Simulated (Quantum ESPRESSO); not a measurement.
Field gradients of AlAsO₄ from PBE PAW (JTH datasets; density from pw.x of a modified build of Quantum ESPRESSO, gradients reconstructed from it by a script), 22.5 Ha, k-mesh 6×6×6 through Γ:

```
CELL_PARAMETERS angstrom
     -2.53905     2.53905     3.76408
      2.53905    -2.53905     3.76408
      2.53905     2.53905    -3.76408
ATOMIC_POSITIONS crystal
  Al 0.00000 0.00000 0.00000
  As 0.75000 0.25000 0.50000
  O  0.86716 0.25622 0.87258
  O  0.74378 0.61636 0.61094
  O  0.38364 0.99458 0.12742
  O  0.00542 0.13284 0.38906
```
The geometry is a computed Materials Project entry, not a measured one. It is AlAsO4 in I-4; whether this form has been observed was not checked. Stability against distortions was not tested. Forces on the atoms reach 0.25 eV/Å at this level.

Vzz is the sum of three terms, each taken along its main axis: the smooth valence density, the ions (nucleus and frozen core) with the augmentation charges of all other spheres, and the all-electron minus smooth density in the atom's own sphere. The split hangs on the datasets.  Cores are frozen. Against all-electron runs on small test molecules, this scheme's |Vzz| missed by −7 % on Al, −8 % on As, −2 to +6 % on O.

```csv
site,smooth valence density,ions and other spheres,own sphere,Vzz (a.u.)
Al (atom 1),0.061,-0.055,[?],[?]
As (atom 2),0.031,-0.030,[?],[?]
"O (atoms 3, 4, 5, 6)",-0.194,0.542,[?],[?]
```

### Question
Some entries are withheld; supply them.

### Answer

- Al (atom 1), own sphere: 0.038
- Al (atom 1), Vzz (a.u.): 0.043
- As (atom 2), own sphere: -0.024
- As (atom 2), Vzz (a.u.): -0.023
- O (atoms 3, 4, 5, 6), own sphere: 1.020
- O (atoms 3, 4, 5, 6), Vzz (a.u.): 1.368
